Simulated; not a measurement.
Question: Name crystals whose computed values (PBEsol in a plane-wave PAW code) fall in these windows: highest Γ mode, no LO–TO term (cm⁻¹) 610 to 780; B₀ by P(V) fit (GPa) 190 to 250.

Answer: 

| crystal | highest Γ mode, no LO–TO term (cm⁻¹) | B₀ by P(V) fit (GPa) |
|---|---|---|
| CoPdO2, R-3m (Co on 3b, Pd on 3a, O on 6c) | 684 | 224 |
| NbCuN2, R-3m (Nb on 3b, Cu on 3a, N on 6c) | 774 | 209 |
| AlCr2C, P6_3/mmc (Al on 2d, Cr on 4f, C on 2a) | 698 | 201 |
| CdSiN2, R-3m (Cd on 3a, Si on 3b, N on 6c) | 673 | 217 |
| TaC, zinc blende | 631 | 237 |
Others may fit too.

Typed or built starts, not in the databases checked: NbCuN2, R-3m (Nb on 3b, Cu on 3a, N on 6c); CdSiN2, R-3m (Cd on 3a, Si on 3b, N on 6c); TaC, zinc blende. Not the usual ambient phase: TaC, zinc blende. Began spin-polarised and lost the moments: CoPdO2, R-3m (Co on 3b, Pd on 3a, O on 6c); NbCuN2, R-3m (Nb on 3b, Cu on 3a, N on 6c). All cells were relaxed under the symmetry of their starts (and spin orders); stability against distortions was not tested throughout. Rows with no word on spin ran without spin polarisation. No Hubbard U is applied. Scalar-relativistic: spin–orbit coupling is off unless named, which matters more the heavier the elements.

Potentials: the earlier of the program's two PAW sets. The files were generated under PBE; for other functionals the program regenerates the frozen cores, and for LDA and PBEsol the local potential too.
